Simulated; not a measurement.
Task: NbB$_{2}$ in space group P6/mmm (No. 191; Nb on 1a, B on 2d) is relaxed with the unnamed program at the r²SCAN level (PAW). What lattice parameters of the conventional cell result?

Result: a = 3.101 Å, c = 3.326 Å.

Task: Is it a metal or does it have a gap at this level?

Result: No gap at this level.

The workflow started from a Materials Project entry (that database holds measured and hypothetical structures alike); the Crystallography Open Database files this formula in space group No. 191, but the cells were not matched. Its standing as an ambient phase is unchecked. The cell was relaxed with r²SCAN under the symmetry of its start; its stability against distortions is not shown here. No spin polarisation was allowed. Scalar-relativistic: spin–orbit coupling is off unless named, which matters more the heavier the elements.

Potentials: the later of the program's two PAW sets.
